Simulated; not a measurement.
Input:

ScMo3C:
```xyz
5
Lattice="4.2171 0.0000 0.0000 0.0000 4.2171 0.0000 0.0000 0.0000 4.2171" Properties=species:S:1:pos:R:3 pbc="T T T"
Sc     0.0000     0.0000     0.0000
Mo     0.0000     2.1085     2.1085
Mo     2.1085     0.0000     2.1085
Mo     2.1085     2.1085     0.0000
C      2.1085     2.1085     2.1085
```

This is the r²SCAN-relaxed structure.

**Question.** All from the unnamed program at the r²SCAN level (PAW), unless another level is named. Predict the formation energy from the elements (no fitted shifts).

**Answer.** 0.064 eV/atom.

**Question.** Give the density of states at the Fermi level.

**Answer.** 0.68 states/eV per atom (mean over ±0.08 eV).

**Question.** What about the gap with spin–orbit coupling?

**Answer.** none (metallic).

Space group Pm-3m (anti-perovskite). The start of the workflow was typed in or built on a structure type; neither database checked (COD, Materials Project) lists it. Whether it is the stable phase at ambient conditions was not checked. Symmetry was held in the r²SCAN relaxation; its stability against distortions is not shown here. No spin polarisation was allowed. The references are the lowest solids computed at this level, not always the standard phases. Spin–orbit coupling is left out wherever it is not named.

Potentials: the earlier of the program's two PAW sets. The files were generated under PBE; for other functionals the program regenerates the frozen cores, and for LDA and PBEsol the local potential too.
